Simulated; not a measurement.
Structure from Materials Project entry mp-11411 (possibly hypothetical), not relaxed further.

An input for ScGa and the output that it gave: DFT, r2SCAN, all-electron PAW with datasets made for the crystal, scalar-relativistic.

Command: `dft run input.yaml --threads 1 --pin off --max-ram 3072MiB --backend cpu --events-out ev --progress --plain --runs-dir out` The run took about 85 s on 1 thread of a shared machine.

```yaml
crystal:
  lattice:
    - [2.0329205857, -5.0913981268, 0.0]
    - [2.0329205857, 5.0913981268, 0.0]
    - [0.0, 0.0, 3.857858]
  atoms:
    - { symbol: Sc, position: [0.13756222, 0.86243778, 0.75] }
    - { symbol: Sc, position: [0.86243778, 0.13756222, 0.25] }
    - { symbol: Ga, position: [0.41919877, 0.58080123, 0.75] }
    - { symbol: Ga, position: [0.58080123, 0.41919877, 0.25] }
kpoints:
  mp_grid: { grid: [9, 9, 9] }
  band_path:
    path:
      - [0.0, 0.0, 0.0]
      - [-0.5, 0.5, 0.0]
      - [-0.2898571939, 0.7101428061, 0.0]
      - [0.2898571939, 0.2898571939, 0.0]
      - [0.0, 0.0, 0.0]
      - [0.0, 0.0, 0.5]
      - [0.2898571939, 0.2898571939, 0.5]
      - [-0.2898571939, 0.7101428061, 0.5]
      - [-0.5, 0.5, 0.5]
    npoints: 8
scf:
  occupations: { method: fermi_dirac, width: 0.05 }
hamiltonian:
  xc: r2scan
  pseudopotentials: { kind: all_electron, datasets: crystal }
output:
  forces: true
  stress: true
  eigenvalues: true
  efg: { contact_densities: true }
```

What the program printed:

```
hamiltonian.pseudopotentials.datasets: crystal makes datasets for this crystal and solves the spheres of its atoms anew in each pass: cutoff 280.0 eV, the density's 1960.0 eV; for an error of 0.50 meV an atom under PBE, 2.0 meV for the cell; an energy difference from a run of another recipe may be off by several times the error for the cell, under r2SCAN by more, where some 0.1 meV an atom stays at smaller errors; Sc in spheres of 1.376 Å, 11 of its electrons in bands; Ga in spheres of 1.265 Å, 13 of its electrons in bands
Engine: dft
Pseudopotentials: kind: all_electron
Pseudopotential: Sc, paw, valence charge 11, recommended cutoff 280 eV (normal), Koelling and Harmon's equation, gaussian nucleus
Pseudopotential: Ga, paw, valence charge 13, recommended cutoff 280 eV (normal), Koelling and Harmon's equation, gaussian nucleus
Functional definition: r2SCAN
  parameter k0 = 0.174
  parameter k1 = 0.065
  parameter a1 = 4.9479
  exchange = r2scan_x(k0 = k0, k1 = k1, a1 = a1)
  correlation = r2scan_c
Crystal: 4 atoms, lattice volume = 79.861 Å³
Basis set: ecut = 280 eV, 859 PW (Γ), exchange–correlation on 120×120×90 points (27 copies of the dense FFT grid, shifted against one another)
Bands: 29, of which v1, the nominal top of the filled ones, is band 24 counted from 1 (23 counted from 0)
Symmetry: 8 space group operations
Space group: Cmcm (ITA 63), of the structure as read, at distance tolerance 4.3e-5 Å
k-points: 125 of 729
Non-local potential: Sc, projectors of the file, l = 0: 2, l = 1: 2, l = 2: 2
Non-local potential: Ga, projectors of the file, l = 0: 1, l = 1: 1, l = 2: 2
PAW form: soft (Blöchl's): semilocal exchange-correlation on the pseudo side does not see the compensation charge
PAW one-centre angular grid: Sc, 590 points (default); XC on its mesh's 1957 points in the sphere
PAW one-centre angular grid: Ga, 590 points (default); XC on its mesh's 1889 points in the sphere
Initial density: superposition of atomic densities (neutral atoms: chi_scale 0, normalization atom)
Initial wavefunctions: pseudopotential atomic-orbital guess
Functional: x = r2scan, c = r2scan; τ floored in thin density (d = 2e-4 eV/Å³)
iter 1 solved again at ethr=4.65e-3 eV; its pass at ethr=1.00e-1 eV (dr2=2.23e0 eV) is discarded
SCF iter   1: F=—  HF=-147422.504292 eV  |F-HF|=—  |Δ(HF+E_count)|=         —  Δρ=4.01e-2  dr2=2.23e0  dr2_τ=2.24e-2  ethr=4.65e-3  ⟨swp⟩=2.2  Hψ=17525  notcnv=0
preconditioner: auto → Kerker (q_TF=auto, 2.506 Å⁻¹)  [metal: Δε(μ)=0.017 eV  Ē_g=12.618 eV  σ=0.050 eV  W_gap=0.08  n_scr=26 (ndim 8)  ℏωp=23.5 eV  f_vac=0.000  D(μ)=2.69/eV (n_scr^D=26)]
SCF iter   2: F=—  HF=-147422.171457 eV  |F-HF|=—  |Δ(HF+E_count)|=   3.33e-1  Δρ=2.35e-2  dr2=7.67e-1  dr2_τ=9.03e-4  ethr=4.64e-3  ⟨swp⟩=3.9  Hψ=8334  notcnv=0  defer=2
iter 3 solved again at ethr=9.72e-5 eV; its pass at ethr=1.60e-3 eV (dr2=4.67e-2 eV) is discarded
SCF iter   3: F=—  HF=-147422.130580 eV  |F-HF|=—  |Δ(HF+E_count)|=   4.09e-2  Δρ=7.34e-3  dr2=4.59e-2  dr2_τ=2.50e-4  ethr=9.72e-5  ⟨swp⟩=3.2  Hψ=17433  notcnv=0  defer=49
SCF iter   4: F=—  HF=-147422.179781 eV  |F-HF|=—  |Δ(HF+E_count)|=   4.92e-2  Δρ=3.67e-3  dr2=1.37e-2  dr2_τ=1.08e-5  ethr=9.57e-5  ⟨swp⟩=3.9  Hψ=8687  notcnv=0  defer=40
SCF iter   5: F=—  HF=-147422.191417 eV  |F-HF|=—  |Δ(HF+E_count)|=   1.16e-2  Δρ=1.35e-3  dr2=2.79e-3  dr2_τ=2.33e-5  ethr=2.85e-5  ⟨swp⟩=3.2  Hψ=8950  notcnv=0  defer=17
SCF iter   6: F=—  HF=-147422.191007 eV  |F-HF|=—  |Δ(HF+E_count)|=   4.09e-4  Δρ=7.44e-4  dr2=6.45e-4  dr2_τ=1.21e-6  ethr=5.82e-6  ⟨swp⟩=3.4  Hψ=9140  notcnv=0  defer=8
SCF iter   7: F=—  HF=-147422.190632 eV  |F-HF|=—  |Δ(HF+E_count)|=   3.76e-4  Δρ=5.06e-4  dr2=3.76e-4  dr2_τ=4.04e-7  ethr=1.34e-6  ⟨swp⟩=3.1  Hψ=9293  notcnv=0  defer=2
SCF iter   8: F=—  HF=-147422.190742 eV  |F-HF|=—  |Δ(HF+E_count)|=   1.10e-4  Δρ=3.13e-4  dr2=1.81e-4  dr2_τ=1.12e-7  ethr=7.83e-7  ⟨swp⟩=3.0  Hψ=7893  notcnv=0  defer=5
SCF iter   9: F=—  HF=-147422.190777 eV  |F-HF|=—  |Δ(HF+E_count)|=   3.57e-5  Δρ=8.09e-5  dr2=1.52e-5  dr2_τ=1.30e-8  ethr=3.78e-7  ⟨swp⟩=3.0  Hψ=8480  notcnv=0  defer=3
SCF iter  10: F=—  HF=-147422.190783 eV  |F-HF|=—  |Δ(HF+E_count)|=   6.05e-6  Δρ=4.01e-5  dr2=2.38e-6  dr2_τ=5.31e-9  ethr=3.17e-8  ⟨swp⟩=4.0  Hψ=7782  notcnv=0  defer=1
SCF iter  11: F=—  HF=-147422.190784 eV  |F-HF|=—  |Δ(HF+E_count)|=   3.41e-7  Δρ=1.61e-5  dr2=2.25e-7  dr2_τ=2.26e-9  ethr=4.97e-9  ⟨swp⟩=4.0  Hψ=8777  notcnv=0  defer=1
SCF iter  12: F=-147422.190784 eV  HF=-147422.190784 eV  |F-HF|=4.37e-10  |Δ(HF+E_count)|=   7.53e-8  Δρ=4.22e-6  dr2=1.80e-8  dr2_τ=2.42e-11  ethr=4.68e-10  ⟨swp⟩=3.9  Hψ=7787  notcnv=0
SCF 1 converged in 12 iterations: F = -147422.190784 eV  dr2 = 1.80e-8
  Residual-converged pass: ⟨swp⟩=4.0  Hψ=10824  notcnv=0  max |occ|·‖R‖ = 6.6e-6 eV (tolerance 6.7e-6 eV)  dr2=1.60e-8  dr2_τ=2.07e-11  dr2_onsite=4.26e-9  max |Δocc| = 3.6e-9
  greatest PAW one-centre occupation: 0.997 electrons in one spin orbital (limit 2), on the Sc atom at site 1 (counted from 0), in its partial waves of l = 0
NSCF: frozen V_eff on 65 k-points
SCF converged after 12 iterations
Free energy (F): -147422.190784 eV
Harris-Foulkes:  -147422.190784 eV  (|F-HF|=4.37e-10)
Internal energy: -147422.163593 eV  (E = F + TS)
E sigma→0 (E₀):  -147422.177188 eV
Entropy (-TS):   -0.027191 eV (-6.798 meV/atom)
Past the cutoff: the bands carry plane waves up to 2.50 times it, of which those up to 1.5 times it add -0.001120 eV an atom, each by itself; the spheres take 0.000440 eV an atom off the energy for waves past 2.50 times it
Past the cutoffs: a stress includes 0.0050 GPa for waves and charges beyond them, in addition to the slope of what the spheres take
In the spheres:  the bands' charges fall short by 4.8e-7 e at most (sound up to 1e-3)
Fermi energy:    11.340751 eV
--- Per-component energies (eV) ---
  The terms above E_closure are by the made datasets' own strengths, without shells solved beside the bands.
--- Forces (eV/Å), atoms counted from 1 ---
  atom   1  Sc     0.00000000    -0.01246984     0.00000000
  atom   2  Sc     0.00000000     0.01246984     0.00000000
  atom   3  Ga     0.00000000     0.00871929     0.00000000
  atom   4  Ga     0.00000000    -0.00871929     0.00000000
  max |Σ_I F_I| component: 0.00e0 eV/Å
--- Stress (GPa, compression-positive) ---
       -0.365190       0.000000       0.000000
        0.000000      -0.208687       0.000000
        0.000000       0.000000       0.014538
  P = ⅓ Tr σ = -0.1864 GPa (-1.864 kbar)
--- PAW observables at the nuclei: V_zz in 10²¹ V/m², potentials from the cell's mean, atoms counted from 1 ---
  atom   1  Sc V_zz =    +0.820508   η = 0.3541   by run symmetry: allowed
            electrostatic potential = -2369.763170 V   contact ρ = 48525.820712 e/Å³
  atom   2  Sc V_zz =    +0.820508   η = 0.3541   by run symmetry: allowed
            electrostatic potential = -2369.763170 V   contact ρ = 48525.820712 e/Å³
  atom   3  Ga V_zz =    +2.863497   η = 0.8155   by run symmetry: allowed
            electrostatic potential = -4134.118730 V   contact ρ = 187209.037008 e/Å³
  atom   4  Ga V_zz =    +2.863497   η = 0.8155   by run symmetry: allowed
            electrostatic potential = -4134.118730 V   contact ρ = 187209.037008 e/Å³
--- Band table (eV; the first three rows and the last of 125) ---
  k-point 0: bands = ["-40.3940", "-40.3710", "-18.1039", "-18.0327", "-18.0115", "-18.0069", "-17.9570", "-17.9373", "-3.4733", "-3.3887", "-3.3091", "-3.2891", "-3.2138", "-3.1063", "-3.0953", "-3.0797", "-3.0481", "-2.9483", "1.7797", "6.7596", "9.3105", "10.7039", "11.1847", "11.6199", "12.1400", "12.7042", "13.0578"]
  k-point 1: bands = ["-40.3930", "-40.3714", "-18.0991", "-18.0317", "-18.0118", "-18.0102", "-17.9608", "-17.9447", "-3.4706", "-3.3702", "-3.3073", "-3.2881", "-3.2222", "-3.0991", "-3.0938", "-3.0789", "-3.0579", "-2.9562", "1.9168", "6.8041", "9.4053", "10.2616", "10.6667", "12.0303", "12.0803", "12.3926", "13.0784"]
  k-point 2: bands = ["-40.3903", "-40.3727", "-18.0855", "-18.0289", "-18.0179", "-18.0127", "-17.9720", "-17.9639", "-3.4565", "-3.3244", "-3.3058", "-3.2857", "-3.2398", "-3.0893", "-3.0853", "-3.0853", "-3.0765", "-2.9773", "2.3248", "6.7645", "9.1679", "9.6706", "10.5948", "11.8167", "11.8205", "12.0331", "13.3462"]
  k-point 124: bands = ["-40.3805", "-40.3798", "-18.0922", "-18.0866", "-18.0237", "-18.0142", "-17.9564", "-17.9523", "-3.3824", "-3.3425", "-3.2778", "-3.2707", "-3.2078", "-3.1611", "-3.0776", "-3.0747", "-3.0613", "-3.0401", "4.3870", "5.4156", "7.6150", "8.5435", "11.1055", "11.3455", "11.8390", "12.1825", "13.1626"]
```
